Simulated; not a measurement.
Relaxed SiSe$_{2}$ (SiS2 type, space group Ibam):

```
CELL_PARAMETERS angstrom
     -3.15068     4.65079     2.92779
      3.15068    -4.65079     2.92779
      3.15068     4.65079    -2.92779
ATOMIC_POSITIONS crystal
  Se 0.87171 0.79484 0.66655
  Se 0.37171 0.70516 0.07686
  Se 0.62829 0.29484 0.92314
  Se 0.12829 0.20516 0.33345
  Si 0.75000 0.75000 0.00000
  Si 0.25000 0.25000 0.00000
```

In this cell atom 2 (Se, nearest neighbour Si at 2.289 Å; its periodic images, the nearest about 5.9 Å away, move with it) is moved by s towards the nearest neighbour, unit vector (-0.565, 0.521, -0.640); all other atoms and the cell stay fixed.

These are PBEsol (plane waves to 420 eV, PAW, scalar-relativistic) values and carry that method's errors. k mesh 6×6×6 (Γ-centred), Fermi-Dirac smearing 0.05 eV. E stands for the smeared free energy. SiSe2 was relaxed with its symmetry unable to fall. ΔE is measured from the undisplaced structure.

Successive frames, forces in eV/Å:

```json
[
 {"frame": "s = -0.046 Å", "ΔE (meV/cell)": "13", "F on Se1": "(-0.008, -0.001, 0.039)", "F on Se2": "(-0.362, 0.337, -0.236)", "F on Se3": "(0.034, -0.032, 0.006)", "F on Se4": "(0.005, 0.010, 0.041)", "F on Si5": "(0.103, -0.100, -0.046)", "F on Si6": "(0.227, -0.214, 0.196)"},
 {"frame": "s = 0.000 Å", "ΔE (meV/cell)": "0", "F on Se1": "(-0.001, 0.000, 0.000)", "F on Se2": "(0.001, 0.000, 0.000)", "F on Se3": "(-0.001, 0.000, 0.000)", "F on Se4": "(0.001, 0.000, 0.000)", "F on Si5": "(0.000, 0.000, 0.000)", "F on Si6": "(0.000, 0.000, 0.000)"},
 {"frame": "s = 0.046 Å", "ΔE (meV/cell)": "14", "F on Se1": "(0.005, 0.000, -0.040)", "F on Se2": "(0.421, -0.389, 0.297)", "F on Se3": "(-0.040, 0.036, -0.006)", "F on Se4": "(-0.001, -0.009, -0.043)", "F on Si5": "(-0.101, 0.097, 0.047)", "F on Si6": "(-0.283, 0.265, -0.254)"},
 {"frame": "s = 0.092 Å", "ΔE (meV/cell)": "60", "F on Se1": "(0.009, 0.000, -0.083)", "F on Se2": "(0.905, -0.838, 0.665)", "F on Se3": "(-0.082, 0.075, -0.011)", "F on Se4": "(-0.003, -0.016, -0.089)", "F on Si5": "(-0.199, 0.189, 0.094)", "F on Si6": "(-0.630, 0.589, -0.576)"}
]
```

**Question.** What are the energy and the forces in the next frame, s = 0.138 Å?

**Answer.** ΔE (meV/cell) = 143.

```csv
atom,Fx,Fy,Fz
Se1,0.013,0.000,-0.127
Se2,1.467,-1.357,1.121
Se3,-0.127,0.118,-0.016
Se4,-0.004,-0.022,-0.136
Si5,-0.294,0.278,0.140
Si6,-1.055,0.984,-0.982
```

(For displaced atoms, the force is minus the slope of the energy, and its curvature is a force constant, which sets phonon frequencies.)
